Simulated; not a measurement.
A starting guess for Nb:

```yaml
crystal:
  lattice:
    - [0.00000, 3.05530, 3.05530]
    - [3.05530, 0.00000, 3.05530]
    - [3.05530, 3.05530, 0.00000]
  atoms:
    - { symbol: Nb, position: [0.00000, 0.00000, 0.00000] }
    - { symbol: Nb, position: [0.25000, 0.25000, 0.25000] }
```

### Question
What pressure does r²SCAN (plane waves, PAW) find here?

### Answer
-6.7 GPa.

### Question
Cell and atoms are relaxed under the start's symmetry. What changes?

### Answer
The volume shrinks by 12.1 % and the energy changes by -81 meV/atom; space group Fd-3m. Structure at the end of this first relaxation, on a coarse k-mesh:
```yaml
crystal:
  lattice:
    - [0.00000, 2.92646, 2.92646]
    - [2.92646, 0.00000, 2.92646]
    - [2.92646, 2.92646, 0.00000]
  atoms:
    - { symbol: Nb, position: [0.00000, 0.00000, 0.00000] }
    - { symbol: Nb, position: [0.25000, 0.25000, 0.25000] }
```

The start of the workflow was typed in or built on a structure type; neither database checked (COD, Materials Project) lists it. It is not the phase usual at ambient conditions (space group No. 229). The r²SCAN relaxation kept the symmetry of its start; its stability against distortions is not shown here. No spin polarisation was allowed.

Potentials: the later of the program's two PAW sets.
